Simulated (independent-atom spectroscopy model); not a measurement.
Simulated: angle-resolved photoelectron peak ratio of a uniform film on a substrate, with effective attenuation lengths from TPP-2M inelastic mean free paths (nominal band gaps) corrected for elastic scattering by the single-scattering albedo, Dirac-Hartree-Slater cross sections, magic-angle geometry in the dipole approximation. Angles are from the surface normal. Film MoSe₂ (6.25 g/cm³) on GaAs (5.32 g/cm³), photon energy 5414.7 eV, peaks Mo 2p3/2 (film) and As 2p3/2 (substrate).

Attenuation lengths: 4.00 nm for the film peak in the film, 5.44 nm for the substrate peak in the film and 6.23 nm in the substrate.

Task: The model is R = R∞·[1 − exp(−d/(L_f cos θ))]/exp(−d/(L_s cos θ)), with L_f and L_s the lengths of the film and substrate peaks in the film, and R∞ = 1.262 the ratio of the two bulk signals. How thick is the film?

| emission angle (°) | film/substrate ratio |
| --- | --- |
| 0 | 86.6 |
| 10 | 92.5 |
| 20 | 114 |
| 30 | 167 |

Result: d = 23 nm. At normal emission 1 − exp(−d/L_f) = 0.997 and exp(−d/L_s) = 0.0145, which gives R ≈ 86.6.
